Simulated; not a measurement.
TiFe (CsCl type), relaxed with LDA (plane waves, PAW): a = 2.8854 Å, b = 2.8854 Å, c = 2.8854 Å, α = 90.00°, β = 90.00°, γ = 90.00°.

| Quantity | Result |
|---|---|
| ΔH_f (eV/atom) | -0.54 |
| B₀ by P(V) fit (GPa) | 225 |
| K_Hill (GPa) | 226 |
| G_Hill (GPa) | 99.4 |
| highest Γ mode, no LO–TO term (cm⁻¹) | 251 |
| Θ_D (K) | 541 |

Question: The same phase is relaxed and computed with PBEsol in the same code. What are the cell and these values now?

Answer: a = b = c = 2.916 Å, α = β = γ = 90.00°.

* **ΔH_f (eV/atom)**: -0.47
* **B₀ by P(V) fit (GPa)**: 210
* **K_Hill (GPa)**: 210
* **G_Hill (GPa)**: 100
* **highest Γ mode, no LO–TO term (cm⁻¹)**: 249
* **Θ_D (K)**: 546

Standing as an ambient phase not checked: TiFe, CsCl type. All cells were relaxed under the symmetry of their starts (and spin orders); stability against distortions was not tested throughout. Rows with no word on spin ran without spin polarisation.

Potentials: the later of the program's two PAW sets.

The program is a plane-wave DFT code.

Formation energies count from the lowest solids of the elements computed at the same level, not from gases.
